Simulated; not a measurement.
GdBr in space group P-3m1 (No. 164; Gd on 2d, Br on 2d) under volume change, r²SCAN+D4 in a plane-wave PAW code, shape and atoms relaxed at each volume.

```csv
V (Å³/atom),E − E(relaxed) (meV/atom),P (GPa)
29.081,24.1,3.10
30.039,9.6,1.79
30.998,2.1,0.76
31.957,0.0,0.00
32.916,1.6,-0.51
33.874,(withheld),(withheld)
34.833,(withheld),(withheld)
```

Task: What belongs in the gaps?

Result: 
- 33.874, E − E(relaxed) (meV/atom): 5.5
- 33.874, P (GPa): -0.79
- 34.833, E − E(relaxed) (meV/atom): 10.1
- 34.833, P (GPa): -0.84

Task: What does a third-order Birch–Murnaghan fit give for V₀, B₀ and B′?

Result: V₀ = 31.98 Å³/atom, B₀ = 19.2 GPa, B′ = 12.6.

The first step of the workflow began from a Materials Project structure, measured or hypothetical; the Crystallography Open Database copy checked does not list it. Its standing as an ambient phase is unchecked. Symmetry was held in the r²SCAN+D4 relaxation; its stability against distortions is not shown here. Spin order of the final state: ferromagnetic, chosen from 2 collinear starts compared on coarse meshes (ties went to the first, and starts can fall back to one state), not a proven ground state. The 4f shell is in the valence, and the state reached may lie above the lowest one. Other orbital occupations within this spin state were not tried. No Hubbard U is applied. Spin–orbit coupling is left out wherever it is not named.

Potentials: the later of the program's two PAW sets.
